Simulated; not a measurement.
AlN, first-principles data

AlN:
```yaml
crystal:
  lattice:
    - [3.10338, 0.00000, 0.00000]
    - [-1.55169, 2.68760, 0.00000]
    - [0.00000, 0.00000, 10.04924]
  atoms:
    - { symbol: Al, position: [0.00000, 0.00000, 0.00146] }
    - { symbol: Al, position: [0.00000, 0.00000, 0.50146] }
    - { symbol: Al, position: [0.66667, 0.33333, 0.75036] }
    - { symbol: Al, position: [0.33333, 0.66667, 0.25036] }
    - { symbol: N, position: [0.00000, 0.00000, 0.81192] }
    - { symbol: N, position: [0.00000, 0.00000, 0.31192] }
    - { symbol: N, position: [0.66667, 0.33333, 0.56190] }
    - { symbol: N, position: [0.33333, 0.66667, 0.06190] }
```

Space group P6_3mc (No. 186); conventional cell a = 3.1034 Å, b = 3.1034 Å, c = 10.0492 Å, α = 90.00°, β = 90.00°, γ = 120.00°.

Method: plane-wave PAW PBEsol. Structure relaxed to zero pressure with the same functional. Other levels are named where they apply.

Cell and energy:

```yaml
volume_per_atom: 10.48 Å³
density: 3.25 g/cm³
Formation energy from the elements (no fitted shifts): -1.45 eV/atom
```

Electronic structure:

```yaml
band_gap: 3.90 eV (indirect)
valence_band_maximum: at Γ
conduction_band_minimum: at M (3 equivalent valleys)
smallest_direct_gap_on_the_standard_path: 4.08 eV
electron_effective_mass: 0.39, 0.42, 0.51 mₑ (principal values)
HSE06 gap on the PBEsol cell: 5.29 eV
```

Mechanics:

```yaml
Bulk modulus (Birch–Murnaghan fit): 200 GPa
Pressure derivative B′: 3.9
Elastic constants (relaxed ions, GPa): C11 = 376, C12 = 142, C13 = 92.1, C33 = 402, C44 = 106
mechanical_stability: stable (all eigenvalues of C positive)
hill_bulk_and_shear_moduli: 201 and 119 GPa
Young's modulus: 299 GPa
Poisson's ratio: 0.25
debye_temperature_from_the_elastic_constants: 916 K
Piezoelectric stress constants (proper, relaxed ions, C/m²): e15 = e24 = 0.34, e31 = e32 = 0.47, e33 = -1.08
```

Dielectric response:

```yaml
Electronic dielectric constant ε∞ (DFPT): 4.58 (xx = yy), 4.71 (zz)
Static dielectric constant ε0 (ions relaxed, cell fixed): 8.41 (xx = yy), 9.12 (zz)
Born charges (a third of the trace): Al +2.54 to +2.59, N -2.56 e
Largest static χ(2) component: 5.3 pm/V
```

Phonons:

```yaml
Highest zone-centre frequency (without LO–TO term): 824 cm⁻¹
zone_centre_stability: no imaginary mode at Γ
```

The cell is a constructed one: a structure type filled with these elements. Its sites differ from those of the usual phase in this space group: another stacking or structure type. Symmetry was held in the PBEsol relaxation. Signs of piezoelectric constants follow the polarity of the cell as given. The references are the lowest solids computed at this level, not always the standard phases (solids in place of the gases).

Potentials: the later of the program's two PAW sets.
